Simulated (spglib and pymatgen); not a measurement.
A powder of NaGa$_{4}$ is tetragonal.

Simulated powder pattern, Cu Kα, λ = 1.54184 Å (kinematic, ideal powder, no thermal factors, no anomalous dispersion; the 18 strongest lines at most, above 1 %, up to 2θ = 90°):

```csv
2θ (°),I/Imax (%)
15.93,39
22.66,57
32.22,28
34.27,100
43.15,68
44.67,82
46.18,29
46.27,10
49.13,9.0
49.28,14
54.86,12
62.66,21
65.04,20
67.42,13
73.41,20
80.19,28
83.39,14
83.48,7.3
```

### Question
Index the lines and give the lattice centring and cell parameters.

### Answer
Centring I, a = b = 4.1933 Å, c = 11.1272 Å, α = β = γ = 90.00°. Lines: 15.93° (002), 22.66° (101), 32.22° (103), 34.27° (112), 43.15° (200), 44.67° (114), 46.18° (105), 46.27° (202), 49.13° (006), 49.28° (211), 54.86° (213), 62.66° (220), 65.04° (215), 67.42° (206), 73.41° (312), 80.19° (314), 83.39° (208), 83.48° (226). The structure behind the pattern has space group I4/mmm (No. 139); the lines alone need not fix it.

Structure: Materials Project mp-454, relaxed with DFT. Worked out with spglib and pymatgen to 0.01 Å.
